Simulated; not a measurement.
Formation energies in the S–W system, lowest calculated structure of each composition. Level of theory: PBEsol (plane waves to 420 eV, PAW, scalar-relativistic). Element references, the lowest calculated here: S (Fddd), W (Im-3m).

| phase | x(W) | space group | E_f (eV/atom) |
|---|---|---|---|
| S | 0.000 | Fddd | 0.00 |
| WS2 | 0.333 | P6₃/mmc | -0.91 |
| WS | 0.500 | Fm-3m | 0.62 |
| W | 1.000 | Im-3m | 0.00 |

Construct the convex hull: which compounds lie on it, and how far above it are the others?

On the hull: WS2. WS in the hypothetical rock-salt structure lies 1.30 eV/atom above; a lower structure may exist, so this is an upper bound for the composition.

This is the hull of the energies calculated here, no anion corrections; phases that were not calculated are missing from it. Values are rounded to 0.01 eV/atom. Not shown to be the ambient phase of their composition (a lower form may be missing, and a cell relaxed within its start's symmetry can be a saddle point): WS (Fm-3m). Spin-orbit coupling is missing from these energies, which matters for elements this heavy. All phases were run without spin polarisation.
